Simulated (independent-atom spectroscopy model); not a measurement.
# X-ray reflectivity of C / TiO₂ / TiN / LiF / Si

Simulated: specular X-ray reflectivity by Parratt recursion with Névot-Croce roughness and Henke factors; no beam divergence or background; θ is the grazing angle of incidence, not 2θ. Photon energy 8047.8 eV; layers from the top.

```csv
layer,density (g/cm³),thickness (nm),roughness of its top (nm)
C,1.89,2.66,0.89
TiO₂,4.05,13.4,0.72
TiN,5.13,24.1,0.88
LiF,2.36,29.8,0.84
Si,2.33,substrate,0.73
```

(θ (°), log₁₀ R): (0.060, -0.01), (0.070, -0.01), (0.080, -0.01), (0.090, -0.01), (0.100, -0.01), (0.110, -0.01), (0.120, -0.01), (0.130, -0.01), (0.140, -0.02), (0.150, -0.02), (0.160, -0.02), (0.170, -0.02), (0.180, -0.02), (0.190, -0.03), (0.200, -0.03), (0.210, -0.03), (0.220, -0.04), (0.230, -0.04), (0.240, -0.05), (0.250, -0.06), (0.260, -0.07), (0.270, -0.09), (0.280, -0.12), (0.290, -0.16), (0.300, -0.25), (0.310, -0.43), (0.320, -0.92), (0.330, -2.95), (0.340, -1.34), (0.350, -1.10), (0.360, -1.21), (0.370, -1.55), (0.380, -1.87), (0.390, -1.62), (0.400, -1.35), (0.410, -1.23), (0.420, -1.24), (0.430, -1.35), (0.440, -1.59), (0.450, -1.98), (0.460, -2.58), (0.470, -2.78), (0.480, -2.38), (0.490, -2.17), (0.500, -2.10), (0.510, -2.14), (0.520, -2.28), (0.530, -2.55), (0.540, -3.03), (0.550, -3.58)

The reflectivity stays below one half from 0.31° on. Away from its ends the grid shows 3 minima deeper than 0.02 in log₁₀ R, and log₁₀ R is -3.6 at 0.55°.
